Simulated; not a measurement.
KNbO$_{3}$ (cubic perovskite, space group No. 221), PBE in a plane-wave PAW code, all energies at zero smearing, with the estimated change up to a 700 eV cutoff added, with one set of potentials and settings (totals compare only within such a set). Cell of 5 atoms (1 K, 1 Nb, 3 O): -7797.545 eV.

```tsv
element	reference phase	E (eV/atom)
K	Im-3m, 1 atoms in the cell	-1537.7858
Nb	Im-3m, 1 atoms in the cell	-4552.2836
O	C2/m, 4 atoms in the cell, spin-polarised	-565.0000
```

Formation energy per atom, worked out: (-7797.545 − 1×(-1537.7858) − 1×(-4552.2836) − 3×(-565.0000))/5 = -2.495 eV/atom (-241 kJ per mol of atoms), at 0 K, without zero-point energy or fitted corrections.

Space group Pm-3m (cubic perovskite). This is a known high-temperature phase of the composition, computed here at zero pressure and temperature. The PBE relaxation kept the symmetry of its start; its stability against distortions is not shown here. No spin polarisation was allowed. The references are the lowest solids computed at this level, not always the standard phases (solids in place of the gases).

Potentials: the later of the program's two PAW sets.
